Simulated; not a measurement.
SiO$_{2}$ in space group P6_222 (No. 180; Si on 3c, O on 6j), PBE in a plane-wave PAW code, all energies at zero smearing, with the estimated change up to a 700 eV cutoff added, with one set of potentials and settings (totals compare only within such a set). Cell of 9 atoms (3 Si, 6 O): -5322.229 eV.

```json
[
 {"element": "Si", "reference phase": "Fd-3m, 2 atoms in the cell", "E (eV/atom)": "-635.8096"},
 {"element": "O", "reference phase": "C2/m, 4 atoms in the cell, spin-polarised", "E (eV/atom)": "-565.0000"}
]
```

Formation energy per atom, worked out: (-5322.229 − 3×(-635.8096) − 6×(-565.0000))/9 = -2.756 eV/atom (-266 kJ per mol of atoms), at 0 K, without zero-point energy or fitted corrections.

This is a known high-temperature phase of the composition, computed here at zero pressure and temperature. The PBE relaxation kept the symmetry of its start; whether a distortion lowers the energy is not shown. The references are the lowest solids computed at this level, not always the standard phases (solids in place of the gases).

Potentials: the later of the program's two PAW sets.
